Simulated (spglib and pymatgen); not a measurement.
Be: cubic, a = 2.5062 Å, b = 2.5062 Å, c = 2.5062 Å, α = 90.00°, β = 90.00°, γ = 90.00°.

Give the spacings of the planes (-1 0 2) and (-1 3 -1) and the angle between them.

d(-1 0 2) = 1.121 Å, d(-1 3 -1) = 0.756 Å, angle between normals 97.7°; both lie in the zone [-2 -1 -1].

Give the spacings of the planes (101) and (203) and the angle between them.

d(101) = 1.772 Å, d(203) = 0.695 Å, angle between normals 11.3°; both lie in the zone [0 -1 0].

Give the spacings of the planes (3 3 -1) and (2 -2 3) and the angle between them.

d(3 3 -1) = 0.575 Å, d(2 -2 3) = 0.608 Å, angle between normals 99.6°; both lie in the zone [7 -11 -12].

The structure is the DFT-relaxed one (GGA, GGA+U or r2SCAN) of Materials Project entry mp-20. Worked out with spglib and pymatgen to 0.01 Å.
